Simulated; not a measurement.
Input file for the program:

Input:
```yaml
crystal:
  lattice:
    - [0.0, 1.9548863342, 1.9548863342]
    - [1.9548863342, 0.0, 1.9548863342]
    - [1.9548863342, 1.9548863342, 0.0]
  atoms:
    - { symbol: Pd, position: [0.0, 0.0, 0.0] }
kpoints:
  mp_grid: { grid: [18, 18, 18] }
hamiltonian:
  xc: r2scan
  pseudopotentials: { kind: paw }
scf:
  occupations: { method: gaussian, width: 0.1 }
relax:
  f_tol: 0.002
  max_steps: 60
  cell: { stress_tol: 0.015 }
output: { eigenvalues: true }
```

Output (shortened):

```
Pseudopotential: Pd, paw, valence charge 18
Functional definition: r2SCAN
Crystal: 1 atoms, lattice volume = 14.942 Å³
Basis set: ecut = 500 eV, 339 PW (Γ), exchange–correlation on 96×96×96 points (64 copies of the dense FFT grid, shifted against one another)
Bands: 13, of which v1, the nominal top of the filled ones, is band 9 counted from 1 (8 counted from 0)
Symmetry: 48 space group operations
Space group: Fm-3m (ITA 225), of the structure as read, at distance tolerance 2.5e-5 Å
k-points: 195 of 5832
SCF iter   1: F=—  HF=-6985.737114 eV  |F-HF|=—  |Δ(HF+E_count)|=         —  Δρ=2.05e-2  dr2=4.54e-2  dr2_τ=9.63e-3  ethr=1.77e-3  ⟨swp⟩=5.2  Hψ=14937  notcnv=0
preconditioner: auto → none
SCF iter   2: F=—  HF=-6985.744193 eV  |F-HF|=—  |Δ(HF+E_count)|=   7.08e-3  Δρ=9.13e-3  dr2=4.25e-3  dr2_τ=1.06e-3  ethr=2.52e-4  ⟨swp⟩=1.9  Hψ=4433  notcnv=0
SCF iter   3: F=—  HF=-6985.745902 eV  |F-HF|=—  |Δ(HF+E_count)|=   1.71e-3  Δρ=4.43e-3  dr2=2.62e-3  dr2_τ=1.34e-4  ethr=2.36e-5  ⟨swp⟩=2.0  Hψ=4195  notcnv=0
SCF iter   4: F=—  HF=-6985.745510 eV  |F-HF|=—  |Δ(HF+E_count)|=   3.91e-4  Δρ=9.77e-4  dr2=1.45e-4  dr2_τ=4.00e-6  ethr=1.46e-5  ⟨swp⟩=2.1  Hψ=3339  notcnv=0
SCF iter   5: F=—  HF=-6985.745523 eV  |F-HF|=—  |Δ(HF+E_count)|=   1.22e-5  Δρ=3.65e-4  dr2=1.63e-5  dr2_τ=9.66e-7  ethr=8.07e-7  ⟨swp⟩=2.1  Hψ=3695  notcnv=0
SCF iter   6: F=—  HF=-6985.745525 eV  |F-HF|=—  |Δ(HF+E_count)|=   1.90e-6  Δρ=1.44e-4  dr2=2.73e-6  dr2_τ=1.03e-7  ethr=9.07e-8  ⟨swp⟩=1.3  Hψ=2825  notcnv=0
SCF iter   7: F=—  HF=-6985.745524 eV  |F-HF|=—  |Δ(HF+E_count)|=   5.35e-7  Δρ=4.22e-5  dr2=2.45e-7  dr2_τ=7.34e-9  ethr=1.52e-8  ⟨swp⟩=2.1  Hψ=3617  notcnv=0
SCF iter   8: F=-6985.745524 eV  HF=-6985.745524 eV  |F-HF|=1.21e-8  |Δ(HF+E_count)|=   4.34e-8  Δρ=1.17e-5  dr2=1.80e-8  dr2_τ=6.41e-10  ethr=5.56e-10  ⟨swp⟩=4.2  Hψ=8164  notcnv=0
SCF 1 converged in 8 iterations: F = -6985.745524 eV  dr2 = 1.80e-8
relax step   1: F+E_penalty+E_count = -6985.74552400 eV  Δ(F+E_penalty+E_count) = +0.000e0 eV  max|allowed force component| = 0.000e0 eV/Å  Δτ_max = 0.0000 Å  P = -0.352 GPa  Ω = 14.942 Å³  (8 SCF iters, dr2 threshold 1.00e-7 eV, accepted)
Crystal: 1 atoms, lattice volume = 14.892 Å³
iter 1 solved again at ethr=3.43e-7 eV; its pass at ethr=3.10e-3 eV (dr2=6.17e-5 eV) is discarded
SCF iter   1: F=—  HF=-6985.745276 eV  |F-HF|=—  |Δ(HF+E_count)|=         —  Δρ=6.69e-4  dr2=6.84e-5  dr2_τ=2.41e-4  ethr=3.43e-7  ⟨swp⟩=2.3  Hψ=16331  notcnv=0
preconditioner: auto → none
SCF iter   2: F=—  HF=-6985.745643 eV  |F-HF|=—  |Δ(HF+E_count)|=   3.67e-4  Δρ=7.01e-4  dr2=6.07e-5  dr2_τ=5.61e-6  ethr=3.43e-7  ⟨swp⟩=2.1  Hψ=3891  notcnv=0
SCF iter   3: F=—  HF=-6985.745626 eV  |F-HF|=—  |Δ(HF+E_count)|=   1.68e-5  Δρ=2.17e-4  dr2=4.73e-6  dr2_τ=3.57e-7  ethr=3.37e-7  ⟨swp⟩=2.3  Hψ=3511  notcnv=0
SCF iter   4: F=—  HF=-6985.745626 eV  |F-HF|=—  |Δ(HF+E_count)|=   5.46e-7  Δρ=1.02e-4  dr2=1.55e-6  dr2_τ=5.79e-8  ethr=2.63e-8  ⟨swp⟩=2.1  Hψ=3940  notcnv=0
SCF iter   5: F=—  HF=-6985.745625 eV  |F-HF|=—  |Δ(HF+E_count)|=   2.56e-7  Δρ=5.57e-5  dr2=4.57e-7  dr2_τ=1.19e-8  ethr=8.59e-9  ⟨swp⟩=1.0  Hψ=2535  notcnv=0
SCF iter   6: F=—  HF=-6985.745625 eV  |F-HF|=—  |Δ(HF+E_count)|=   6.83e-8  Δρ=3.11e-5  dr2=1.42e-7  dr2_τ=4.43e-9  ethr=2.54e-9  ⟨swp⟩=1.0  Hψ=2535  notcnv=0
SCF iter   7: F=-6985.745625 eV  HF=-6985.745625 eV  |F-HF|=2.43e-8  |Δ(HF+E_count)|=   2.44e-8  Δρ=1.55e-5  dr2=3.49e-8  dr2_τ=1.21e-9  ethr=5.56e-10  ⟨swp⟩=3.7  Hψ=7037  notcnv=0
SCF 2 converged in 7 iterations: F = -6985.745625 eV  dr2 = 3.49e-8
relax step   2: F+E_penalty+E_count = -6985.74562526 eV  Δ(F+E_penalty+E_count) = -1.013e-4 eV  max|allowed force component| = 0.000e0 eV/Å  Δτ_max = 0.0000 Å  P = +0.268 GPa  Ω = 14.892 Å³  energy of the carried Pulay correction = +8.787e-5 eV  (7 SCF iters, …
Crystal: 1 atoms, lattice volume = 14.913 Å³
iter 1 solved again at ethr=5.51e-8 eV; its pass at ethr=3.10e-3 eV (dr2=9.92e-6 eV) is discarded
SCF iter   1: F=—  HF=-6985.745539 eV  |F-HF|=—  |Δ(HF+E_count)|=         —  Δρ=2.70e-4  dr2=1.12e-5  dr2_τ=4.55e-5  ethr=5.51e-8  ⟨swp⟩=2.7  Hψ=16468  notcnv=0
preconditioner: auto → none
SCF iter   2: F=—  HF=-6985.745608 eV  |F-HF|=—  |Δ(HF+E_count)|=   6.90e-5  Δρ=2.97e-4  dr2=1.10e-5  dr2_τ=9.81e-7  ethr=5.51e-8  ⟨swp⟩=2.1  Hψ=3921  notcnv=0
SCF iter   3: F=—  HF=-6985.745605 eV  |F-HF|=—  |Δ(HF+E_count)|=   3.00e-6  Δρ=9.68e-5  dr2=9.68e-7  dr2_τ=7.06e-8  ethr=5.51e-8  ⟨swp⟩=2.4  Hψ=3577  notcnv=0
SCF iter   4: F=—  HF=-6985.745605 eV  |F-HF|=—  |Δ(HF+E_count)|=   1.21e-7  Δρ=4.53e-5  dr2=3.07e-7  dr2_τ=1.13e-8  ethr=5.38e-9  ⟨swp⟩=2.2  Hψ=3942  notcnv=0
SCF iter   5: F=-6985.745605 eV  HF=-6985.745605 eV  |F-HF|=6.40e-8  |Δ(HF+E_count)|=   5.08e-8  Δρ=2.51e-5  dr2=9.34e-8  dr2_τ=2.43e-9  ethr=5.56e-10  ⟨swp⟩=3.6  Hψ=7104  notcnv=0
SCF 3 converged in 5 iterations: F = -6985.745605 eV  dr2 = 9.34e-8
relax step   3: F+E_penalty+E_count = -6985.74560504 eV  Δ(F+E_penalty+E_count) = +2.022e-5 eV  max|allowed force component| = 0.000e0 eV/Å  Δτ_max = 0.0000 Å  P = -0.001 GPa  Ω = 14.913 Å³  energy of the carried Pulay correction = +4.994e-5 eV  (5 SCF iters, …
Crystal: 1 atoms, lattice volume = 14.913 Å³
iter 1 solved again at ethr=5.46e-8 eV; its pass at ethr=3.10e-3 eV (dr2=9.84e-6 eV) is discarded
SCF iter   1: F=—  HF=-6985.745568 eV  |F-HF|=—  |Δ(HF+E_count)|=         —  Δρ=2.64e-5  dr2=9.71e-8  dr2_τ=7.01e-9  ethr=5.46e-8  ⟨swp⟩=2.2  Hψ=20587  notcnv=0
preconditioner: auto → none
SCF iter   2: F=—  HF=-6985.745566 eV  |F-HF|=—  |Δ(HF+E_count)|=   1.73e-6  Δρ=1.20e-5  dr2=1.43e-8  dr2_τ=4.00e-9  ethr=5.39e-10  ⟨swp⟩=2.3  Hψ=3968  notcnv=0
SCF iter   3: F=—  HF=-6985.745566 eV  |F-HF|=—  |Δ(HF+E_count)|=   3.00e-9  Δρ=3.21e-6  dr2=5.01e-10  dr2_τ=3.08e-10  ethr=7.93e-11  ⟨swp⟩=2.1  Hψ=3517  notcnv=0
SCF iter   4: F=—  HF=-6985.745566 eV  |F-HF|=—  |Δ(HF+E_count)|=  7.31e-10  Δρ=6.72e-7  dr2=6.33e-11  dr2_τ=3.52e-12  ethr=2.78e-12  ⟨swp⟩=2.5  Hψ=4238  notcnv=0
SCF iter   5: F=—  HF=-6985.745566 eV  |F-HF|=—  |Δ(HF+E_count)|=  1.18e-11  Δρ=1.97e-7  dr2=5.60e-12  dr2_τ=1.87e-13  ethr=3.52e-13 (applied; sched 1.00e-12)  ⟨swp⟩=2.3  Hψ=3465  notcnv=0
SCF iter   6: F=-6985.745566 eV  HF=-6985.745566 eV  |F-HF|=2.73e-12  |Δ(HF+E_count)|=  2.73e-12  Δρ=1.59e-8  dr2=3.75e-14  dr2_τ=1.14e-15  ethr=1.00e-12  ⟨swp⟩=4.7  Hψ=8575  notcnv=0
SCF 4 converged in 6 iterations: F = -6985.745566 eV  dr2 = 3.75e-14
relax step   4: F+E_penalty+E_count = -6985.74556647 eV  Δ(F+E_penalty+E_count) = +3.856e-5 eV  max|allowed force component| = 0.000e0 eV/Å  Δτ_max = 0.0000 Å  P = -0.003 GPa  Ω = 14.913 Å³  stress off target by 3.04e-3 GPa  SCF on the basis re-selected at …
basis re-selected at this cell: Δ(F+E_penalty+E_count) = +3.856e-5 eV, ΔP = -0.002 GPa vs the last step
SCF converged after 6 iterations
Free energy (F): -6985.745566 eV
Harris-Foulkes:  -6985.745566 eV  (|F-HF|=2.73e-12)
Internal energy: -6985.734678 eV  (E = F + TS)
E sigma→0 (E₀):  -6985.740122 eV
Entropy (-TS):   -0.010888 eV (-10.888 meV/atom)
Fermi energy:    19.298151 eV
--- Per-component energies (eV) ---
  E_band       = -158.970499
  E_kinetic    = 515.266528
  E_local      = -1768.414862  (includes V_loc(G=0)·N_el)
  E_nonlocal   = 217.693605
  E_hartree    = 719.773888
  E_xc         = -160.261557
  E_vxc        = -232.413496  (∫ρ·V_xc dr)
  E_paw        = -3772.088014  (= ΣΔE_a)
  E_vpaw       = -347.732921  (= ΣTr[D̂ρ^β])
  E_aug_tail   = 0.000105  (compensation charges beyond the density's cutoff)
  E_vtau       = 17.082754  (kinetic-family band-sum trace: ∫τ·v_τ [+ j·A + Jᵃ·Aᵃ] dr)
  E_ewald      = -2737.252285
  E_core_change = -0.452087  (= ΣΔE_core)
  E_smearing   = -0.010888  (= −TS)
  E_closure    = 0.000000  (closes the sum)
  Σ components = -6985.745566   (vs F -6985.745566, Δ=0.00e0)
  [band-id]    e_kinetic+e_local+e_nonlocal+2·e_hartree+e_vxc+e_vpaw+e_augmentation_tail+e_vtau = -158.970510   (vs E_band -158.970499, Δ=-1.05e-5)
--- Forces (eV/Å), atoms counted from 1 ---
  atom   1  Pd     0.00000000     0.00000000     0.00000000
  max |Σ_I F_I| component: 0.0 eV/Å
--- Stress (GPa, compression-positive) ---
       -0.003043       0.000000       0.000000
        0.000000      -0.003043       0.000000
        0.000000       0.000000      -0.003043
  P = ⅓ Tr σ = -0.0030 GPa (-0.030 kbar)
--- Band table (eV; the first three rows and the last of 195) ---
  k-point 0: bands = ["-67.1053", "-31.7738", "-31.7738", "-31.7738", "12.2562", "16.4414", "16.4414", "16.4414", "18.0157", "18.0157", "37.0629", "41.9248", "41.9248"]
  k-point 1: bands = ["-67.1036", "-31.7867", "-31.7757", "-31.7757", "12.3721", "16.4013", "16.4811", "16.4811", "17.9967", "17.9967", "37.1835", "41.1935", "42.0563"]
  k-point 2: bands = ["-67.0988", "-31.8234", "-31.7809", "-31.7809", "12.7059", "16.3028", "16.5846", "16.5846", "17.9580", "17.9580", "37.4530", "39.6732", "42.4328"]
  k-point 194: bands = ["-67.0317", "-32.0699", "-32.0286", "-31.9327", "14.9100", "15.5497", "16.3105", "17.9893", "19.6033", "27.8952", "29.4321", "30.1829", "31.4899"]
--- Relaxed structure (3 steps of the walk, 3 accepted, 1 SCFs on fresh bases) ---
  F+E_penalty+E_count = -6985.74556647 eV   max|allowed force component| = 0.000e0 eV/Å   (the final SCF, on the basis selected at the relaxed cell)
  cell:  # Å, volume = 14.9133 Å³
    - [0.0, 1.9536567719897517, 1.9536567719897517]
    - [1.9536567719897517, 0.0, 1.9536567719897517]
    - [1.9536567719897517, 1.9536567719897517, 0.0]
  atoms:
    - { symbol: Pd, position: [0.0, 0.0, 0.0] }
```

Cost: roughly 40 core-seconds on shared cores.

The r²SCAN relaxation kept the symmetry of its start. No spin polarisation was allowed. Spin–orbit coupling is left out wherever it is not named.

Potentials: the later of the program's two PAW sets.

The program is a plane-wave DFT code.
